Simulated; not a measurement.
Input:

Input:
```yaml
crystal:
  lattice:
    - [-1.5564382693, 1.5564382693, 1.5564382693]
    - [1.5564382693, -1.5564382693, 1.5564382693]
    - [1.5564382693, 1.5564382693, -1.5564382693]
  atoms:
    - { symbol: Mo, position: [0.0, 0.0, 0.0] }
kpoints:
  mp_grid: { grid: [18, 18, 18] }
basis: { xc_grid: 2 }
hamiltonian:
  xc: lda
  pseudopotentials: { paw: { folder: ./paw }, kind: paw }
scf:
  occupations: { method: gaussian, width: 0.1 }
relax:
  f_tol: 0.01
  max_steps: 60
  cell: { stress_tol: 0.015 }
output: { eigenvalues: true }
```

Output (shortened):

```
Pseudopotential: Mo, paw, valence charge 14
Functional definition: SPW92
Crystal: 1 atoms, lattice volume = 15.082 Å³
Basis set: ecut = 420 eV, 321 PW (Γ), exchange–correlation on 40×40×40 points (8 copies of the dense FFT grid, shifted against one another)
Bands: 11, of which v1, the nominal top of the filled ones, is band 7 counted from 1 (6 counted from 0)
Symmetry: 48 space group operations
Space group: Im-3m (ITA 229), of the structure as read, at distance tolerance 2.5e-5 Å
k-points: 195 of 5832
SCF iter   1: F=—  HF=-4843.576669 eV  |F-HF|=—  |Δ(HF+E_count)|=         —  Δρ=1.09e-1  dr2=1.73e0  ethr=3.10e-3  ⟨swp⟩=5.0  Hψ=11915  notcnv=0
preconditioner: auto → none
SCF iter   2: F=—  HF=-4842.904743 eV  |F-HF|=—  |Δ(HF+E_count)|=   6.72e-1  Δρ=3.31e-2  dr2=5.48e-2  ethr=3.10e-3  ⟨swp⟩=2.2  Hψ=5605  notcnv=0  defer=18
SCF iter   3: F=—  HF=-4842.889762 eV  |F-HF|=—  |Δ(HF+E_count)|=   1.50e-2  Δρ=1.32e-2  dr2=8.47e-3  ethr=3.92e-4  ⟨swp⟩=1.0  Hψ=2239  notcnv=0  defer=18
SCF iter   4: F=—  HF=-4842.887334 eV  |F-HF|=—  |Δ(HF+E_count)|=   2.43e-3  Δρ=3.67e-4  dr2=5.51e-6  ethr=6.05e-5  ⟨swp⟩=1.4  Hψ=2549  notcnv=0  defer=18
SCF iter   5: F=—  HF=-4842.887353 eV  |F-HF|=—  |Δ(HF+E_count)|=   1.92e-5  Δρ=5.75e-5  dr2=8.96e-8  ethr=7.14e-10  ⟨swp⟩=7.2  Hψ=12025  notcnv=0
SCF iter   6: F=-4842.887353 eV  HF=-4842.887353 eV  |F-HF|=3.79e-9  |Δ(HF+E_count)|=   1.29e-9  Δρ=9.44e-6  dr2=5.40e-9  ethr=6.40e-10  ⟨swp⟩=2.0  Hψ=7788  notcnv=0
SCF 1 converged in 6 iterations: F = -4842.887353 eV  dr2 = 5.40e-9
relax step   1: F+E_penalty+E_count = -4842.88735345 eV  Δ(F+E_penalty+E_count) = +0.000e0 eV  max|allowed force component| = 0.000e0 eV/Å  Δτ_max = 0.0000 Å  P = -0.387 GPa  Ω = 15.082 Å³  (6 SCF iters, dr2 threshold 1.00e-7 eV, accepted)
Crystal: 1 atoms, lattice volume = 15.026 Å³
iter 1 solved again at ethr=2.80e-8 eV; its pass at ethr=3.10e-3 eV (dr2=3.92e-6 eV) is discarded
SCF iter   1: F=—  HF=-4842.887299 eV  |F-HF|=—  |Δ(HF+E_count)|=         —  Δρ=2.49e-4  dr2=3.27e-6  ethr=2.80e-8  ⟨swp⟩=2.0  Hψ=14661  notcnv=0
preconditioner: auto → none
SCF iter   2: F=—  HF=-4842.887300 eV  |F-HF|=—  |Δ(HF+E_count)|=   2.95e-7  Δρ=1.17e-4  dr2=7.08e-7  ethr=2.34e-8  ⟨swp⟩=1.0  Hψ=2145  notcnv=0
SCF iter   3: F=-4842.887300 eV  HF=-4842.887300 eV  |F-HF|=2.79e-9  |Δ(HF+E_count)|=   1.57e-7  Δρ=7.11e-6  dr2=5.00e-9  ethr=7.14e-10  ⟨swp⟩=3.0  Hψ=7782  notcnv=0
SCF 2 converged in 3 iterations: F = -4842.887300 eV  dr2 = 5.00e-9
relax step   2: F+E_penalty+E_count = -4842.88729980 eV  Δ(F+E_penalty+E_count) = +5.365e-5 eV  max|allowed force component| = 0.000e0 eV/Å  Δτ_max = 0.0000 Å  P = +0.706 GPa  Ω = 15.026 Å³  energy of the carried Pulay correction = +1.433e-6 eV  (3 SCF iters, …
Crystal: 1 atoms, lattice volume = 15.062 Å³
iter 1 solved again at ethr=1.07e-8 eV; its pass at ethr=3.10e-3 eV (dr2=1.50e-6 eV) is discarded
SCF iter   1: F=—  HF=-4842.887378 eV  |F-HF|=—  |Δ(HF+E_count)|=         —  Δρ=1.54e-4  dr2=1.28e-6  ethr=1.07e-8  ⟨swp⟩=2.0  Hψ=14668  notcnv=0
preconditioner: auto → none
SCF iter   2: F=—  HF=-4842.887378 eV  |F-HF|=—  |Δ(HF+E_count)|=   1.12e-7  Δρ=7.35e-5  dr2=2.82e-7  ethr=9.15e-9  ⟨swp⟩=1.0  Hψ=2145  notcnv=0
SCF iter   3: F=—  HF=-4842.887378 eV  |F-HF|=—  |Δ(HF+E_count)|=   5.91e-8  Δρ=2.39e-6  dr2=2.01e-10  ethr=2.01e-9  ⟨swp⟩=1.0  Hψ=2145  notcnv=0
SCF iter   4: F=—  HF=-4842.887378 eV  |F-HF|=—  |Δ(HF+E_count)|=  1.11e-10  Δρ=8.76e-7  dr2=8.91e-11  ethr=1.44e-12  ⟨swp⟩=2.0  Hψ=3514  notcnv=0
SCF iter   5: F=-4842.887378 eV  HF=-4842.887378 eV  |F-HF|=9.09e-13  |Δ(HF+E_count)|=  3.46e-11  Δρ=1.26e-7  dr2=7.18e-13  ethr=1.00e-12  ⟨swp⟩=3.1  Hψ=8838  notcnv=0
SCF 3 converged in 5 iterations: F = -4842.887378 eV  dr2 = 7.18e-13
relax step   3: F+E_penalty+E_count = -4842.88737782 eV  Δ(F+E_penalty+E_count) = -2.437e-5 eV  max|allowed force component| = 0.000e0 eV/Å  Δτ_max = 0.0000 Å  P = -0.001 GPa  Ω = 15.062 Å³  energy of the carried Pulay correction = +5.077e-7 eV  (5 SCF iters, accepted)
Crystal: 1 atoms, lattice volume = 15.062 Å³
iter 1 solved again at ethr=2.55e-8 eV; its pass at ethr=3.10e-3 eV (dr2=3.56e-6 eV) is discarded
SCF iter   1: F=—  HF=-4842.887377 eV  |F-HF|=—  |Δ(HF+E_count)|=         —  Δρ=6.16e-7  dr2=6.65e-12  ethr=2.55e-8  ⟨swp⟩=3.4  Hψ=18883  notcnv=0
preconditioner: auto → none
SCF iter   2: F=—  HF=-4842.887377 eV  |F-HF|=—  |Δ(HF+E_count)|=   2.63e-7  Δρ=2.96e-7  dr2=1.77e-12  ethr=4.75e-14 (applied; sched 1.00e-12)  ⟨swp⟩=3.1  Hψ=4727  notcnv=0
SCF iter   3: F=-4842.887377 eV  HF=-4842.887377 eV  |F-HF|=1.82e-12  |Δ(HF+E_count)|=    0.00e0  Δρ=1.14e-7  dr2=2.10e-13  ethr=1.00e-12  ⟨swp⟩=4.6  Hψ=8449  notcnv=0
SCF 4 converged in 3 iterations: F = -4842.887377 eV  dr2 = 2.10e-13
relax step   4: F+E_penalty+E_count = -4842.88737716 eV  Δ(F+E_penalty+E_count) = +6.617e-7 eV  max|allowed force component| = 0.000e0 eV/Å  Δτ_max = 0.0000 Å  P = -0.001 GPa  Ω = 15.062 Å³  stress off target by 8.83e-4 GPa  SCF on the basis re-selected at …
basis re-selected at this cell: Δ(F+E_penalty+E_count) = +6.617e-7 eV, ΔP = +0.000 GPa vs the last step
SCF converged after 3 iterations
Stability not checked: this state was not tested for a lower state beside it, because too few of the mixer's solves of this state at the end of the SCF gave a …
Free energy (F): -4842.887377 eV
Harris-Foulkes:  -4842.887377 eV  (|F-HF|=1.82e-12)
Internal energy: -4842.885223 eV  (E = F + TS)
E sigma→0 (E₀):  -4842.886300 eV
Entropy (-TS):   -0.002154 eV (-2.154 meV/atom)
Fermi energy:    21.748405 eV
--- Per-component energies (eV) ---
  E_band       = -46.140477
  E_kinetic    = 424.337478
  E_local      = -748.999614  (includes V_loc(G=0)·N_el)
  E_nonlocal   = 153.226870
  E_hartree    = 254.507195
  E_xc         = -175.959614
  E_vxc        = -220.329105  (∫ρ·V_xc dr)
  E_paw        = -3099.970475  (= ΣΔE_a)
  E_vpaw       = -163.390546  (= ΣTr[D̂ρ^β])
  E_aug_tail   = 0.000046  (compensation charges beyond the density's cutoff)
  E_ewald      = -1650.499924
  E_core_change = 0.472816  (= ΣΔE_core)
  E_smearing   = -0.002154  (= −TS)
  E_closure    = 0.000000  (closes the sum)
  Σ components = -4842.887377   (vs F -4842.887377, Δ=0.00e0)
  [band-id]    e_kinetic+e_local+e_nonlocal+2·e_hartree+e_vxc+e_vpaw+e_augmentation_tail = -46.140482   (vs E_band -46.140477, Δ=-5.11e-6)
--- Forces (eV/Å), atoms counted from 1 ---
  atom   1  Mo     0.00000000     0.00000000     0.00000000
  max |Σ_I F_I| component: 0.0 eV/Å
--- Stress (GPa, compression-positive) ---
       -0.000883       0.000000       0.000000
        0.000000      -0.000883       0.000000
        0.000000       0.000000      -0.000883
  P = ⅓ Tr σ = -0.0009 GPa (-0.009 kbar)
--- Band table (eV; the first three rows and the last of 195) ---
  k-point 0: bands = ["-39.4405", "-12.6552", "-12.6552", "-12.6552", "14.3512", "20.2693", "20.2693", "20.2693", "23.4077", "23.4077", "36.4854"]
  k-point 1: bands = ["-39.4314", "-12.7068", "-12.6710", "-12.6556", "14.4946", "20.1872", "20.2566", "20.4049", "23.2836", "23.4096", "36.5956"]
  k-point 2: bands = ["-39.4051", "-12.8539", "-12.7162", "-12.6569", "14.9025", "19.9596", "20.2003", "20.8060", "23.0124", "23.4208", "36.8650"]
  k-point 194: bands = ["-38.9150", "-13.7414", "-13.7414", "-13.7414", "15.9710", "15.9710", "25.9345", "25.9345", "25.9345", "31.0434", "31.0434"]
--- Relaxed structure (3 steps of the walk, 2 accepted, 1 SCFs on fresh bases) ---
  F+E_penalty+E_count = -4842.88737716 eV   max|allowed force component| = 0.000e0 eV/Å   (the final SCF, on the basis selected at the relaxed cell)
  cell:  # Å, volume = 15.0621 Å³
    - [-1.5557588737142365, 1.5557588737142365, 1.5557588737142365]
    - [1.5557588737142365, -1.5557588737142365, 1.5557588737142365]
    - [1.5557588737142365, 1.5557588737142365, -1.5557588737142365]
  atoms:
    - { symbol: Mo, position: [0.0, 0.0, 0.0] }
```

Cost: very roughly 13 core-seconds on shared cores.

The LDA relaxation kept the symmetry of its start. The run is not spin-polarised. Scalar-relativistic: spin–orbit coupling is off unless named, which matters more the heavier the elements.

Potentials: the earlier of the program's two PAW sets. The files were generated under PBE; for other functionals the program regenerates the frozen cores, and for LDA and PBEsol the local potential too.

The program is a plane-wave DFT code.
